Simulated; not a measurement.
KAlO3: rattling a relaxed structure

The cell was found from a proposed guess, not taken from experiment.

Level of theory: DFT PBE, scalar-relativistic, plane waves, PAW. Cutoff 420 eV; k points 10×6×6 on the computed 5-atom cell (Γ-centred); Gaussian smearing, width 0.02 eV; no spin polarisation.

The cell below (5 atoms, space group Pmm2 (No. 25)) is relaxed within its symmetry.

```xyz
5
Lattice="3.1086 0.0000 0.0000 0.0000 4.4128 0.0000 0.0000 0.0000 6.1429" Properties=species:S:1:pos:R:3 pbc="T T T"
K     1.5543    2.2064    3.4629
Al    0.0000    0.0000    0.3185
O     0.0000    3.6321    1.9169
O     0.0000    0.7808    1.9169
O     1.5543    0.0000    5.5921
```

For the test a repeat of it with 10 atoms (edges 3.11, 4.41, 12.29 Å) was strained at random (σ = 1.5 % a component), the atoms were moved at random (σ = 0.05 Å), and all was relaxed again on a coarse 4×4×1 mesh (in the run’s order of axes) with 0.10 eV smearing, with no symmetry imposed.

Question: Does it come back?

Answer: It doesn't return. The energy falls by 117 meV/atom on that mesh, the volume changes by -21.0 %, and the end has space group P2_1 (No. 4) at a loose tolerance. Relaxed again on an 8×2×6 mesh with 0.02 eV smearing, the new structure lies 116 meV/atom below the first (mesh in the axes of the run's cell; the cell below is made exact in the group named). Space group P2_1 (No. 4), monoclinic, a = 3.111 Å, b = 12.033 Å, c = 3.571 Å, β = 95.9°. Around K lie 6 O at 2.65–2.73 Å and 1 O at 3.02 Å; around Al lie 5 O at 1.79–1.92 Å; O on its first site is surrounded by 1 O at 1.54 Å, 1 Al at 1.87 Å, 3 K at 2.65–2.72 Å, 3 O at 2.90–2.92 Å and 1 K at 3.02 Å; around O on its second site lie 1 O at 1.54 Å, 2 Al at 1.91–1.92 Å, 1 O at 2.50 Å and 1 K at 2.73 Å; 1 more site not described.

Space group P2_1 (No. 4). a = 3.111 Å, b = 12.033 Å, c = 3.571 Å, α = 90.00°, β = 95.88°, γ = 90.00°
| atom | site | symmetry | x | y | z |
| --- | --- | --- | --- | --- | --- |
| K | 2a | 1 | 0.9760 | 0.7028 | 0.1071 |
| Al | 2a | 1 | 0.5399 | 0.9583 | 0.4063 |
| O | 2a | 1 | 0.4303 | 0.8222 | 0.6329 |
| O | 2a | 1 | 0.3552 | 0.4078 | 0.0850 |
| O | 2a | 1 | 0.9590 | 0.5339 | 0.6115 |

Wall times, where recorded: PBE single point (10 atoms), 5.2 s; PBE cell relaxation (3 runs, 5 to 10 atoms), 1.7 to 3.7 min each. They ran on one thread of Intel Xeon at 2.7 GHz. Launch command: `dft run input.yaml --threads 1 --pin off --max-ram 2560MiB --backend cpu --events-out ev --progress --plain --runs-dir out`. The times give a sense of scale, and aren't a controlled comparison. The hosts were shared, so the times are rough. The program was a development build.
